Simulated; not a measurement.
A run on Cs6AlSb3

```yaml
crystal:
  lattice:
    - [10.8446, 0.0, 0.0]
    - [0.0, 6.5069, 0.0]
    - [-2.4137997492, 0.0, 12.4760404589]
  atoms:
    - { symbol: cs, position: [0.61859, 0.25, 0.17409] }
    - { symbol: Cs, position: [0.38141, 0.75, 0.82591] }
    - { symbol: Cs, position: [0.25488, 0.25, 0.28314] }
    - { symbol: Cs, position: [0.74512, 0.75, 0.71686] }
    - { symbol: Cs, position: [0.95763, 0.25, 0.42298] }
    - { symbol: Cs, position: [0.04237, 0.75, 0.57702] }
    - { symbol: Cs, position: [0.59885, 0.25, 0.86568] }
    - { symbol: Cs, position: [0.40115, 0.75, 0.13432] }
    - { symbol: Cs, position: [0.63158, 0.25, 0.51904] }
    - { symbol: Cs, position: [0.36842, 0.75, 0.48096] }
    - { symbol: Cs, position: [0.94745, 0.25, 0.0518] }
    - { symbol: Cs, position: [0.05255, 0.75, 0.9482] }
    - { symbol: Al, position: [0.8244, 0.75, 0.22086] }
    - { symbol: Al, position: [0.1756, 0.25, 0.77914] }
    - { symbol: Sb, position: [0.68833, 0.75, 0.37526] }
    - { symbol: Sb, position: [0.31167, 0.25, 0.62474] }
    - { symbol: Sb, position: [0.07013, 0.75, 0.26789] }
    - { symbol: Sb, position: [0.92987, 0.25, 0.73211] }
    - { symbol: Sb, position: [0.71263, 0.75, 0.01883] }
    - { symbol: Sb, position: [0.28737, 0.25, 0.98117] }
kpoints:
  mp_grid: { grid: [3, 5, 3] }
scf:
  occupations: { method: fermi_dirac, width: 0.02 }
  max_iter: 60
hamiltonian:
  xc: pbe
  pseudopotentials: { kind: paw }
output:
  forces: true
  stress: true
  populations: true
  efg:
    quadrupole_moments_barn: { Cs: -0.00343, Al: 0.1466, Sb: -0.543 }
    contact_densities: true
```

```sh
dft run input.yaml --threads 1 --pin off --max-ram 3072MiB --backend cpu --events-out ev --progress --plain --runs-dir out
```

(1) Does this calculation finish, and if not, why?

## Answers

(1) The program refused the input. The input holds an unknown element. The program says:

```
Error: YAML parse error: error: line 7 column 17: `cs` is not an element symbol (H … Og, case-exact)
 --> <input>:7:17
  |
5 |     - [-2.4137997492, 0.0, 12.4760404589]
6 |   atoms:
7 |     - { symbol: cs, position: [0.61859, 0.25, 0.17409] }
  |                 ^ `cs` is not an element symbol (H … Og, case-exact)
8 |     - { symbol: Cs, position: [0.38141, 0.75, 0.82591] }
9 |     - { symbol: Cs, position: [0.25488, 0.25, 0.28314] }
  |
```

Against a sound input the change was `crystal.atoms[0].symbol`: Cs → cs; `scf.max_iter`: not typed → 60.

With the sound settings the run converges and gives V_zz (10²¹ V/m²) Cs1 10.06 (η 0.78), Cs3 9.26 (η 0.37), Cs5 3.00 (η 0.25), Cs7 -6.14 (η 0.18), Cs9 3.31 (η 0.33), Cs11 -1.35 (η 0.71), among others; a site carries the number of its first atom in the input. Without spin–orbit coupling (the program notes it for Cs and Sb) the gradients can shift by some per cent, and by up to a factor of two, as the program warns. With these PAW files V_zz is typically within 2 to 3 % of all-electron values, but misses above 10 % occur on Sb.
